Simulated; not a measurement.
Given:

SiB$_{2}$Mo$_{2}$:
```
SiB2Mo2
1.0
    1.52267    -5.54193     0.00000
    1.52267     5.54193     0.00000
    0.00000     0.00000     3.11349
Si Mo B
1 2 2
Cartesian
  0.00000   0.00000   0.00000
  1.52267   1.51375   1.55674
  1.52267  -1.51375   1.55674
  1.52267   3.24888   0.00000
  1.52267  -3.24888   0.00000
```

This is the PBEsol-relaxed structure.

Question: All from PBEsol in a plane-wave PAW code, unless another level is named. Predict the highest zone-centre frequency.

Answer: 794 cm^-1.

Question: What about the bulk modulus (Birch–Murnaghan fit)?

Answer: 272 GPa.

Space group Cmmm. The start of the workflow was typed in or built on a structure type; neither database checked (COD, Materials Project) lists it. Its standing as an ambient phase is unchecked. The PBEsol relaxation kept the symmetry of its start; its stability against distortions is not shown here. No spin polarisation was allowed. As this level gives no gap, phonon frequencies hold no LO–TO term and depend on the k-mesh and smearing (Fermi–Dirac, 0.1 eV here).

Potentials: the earlier of the program's two PAW sets. The files were generated under PBE; for other functionals the program regenerates the frozen cores, and for LDA and PBEsol the local potential too.
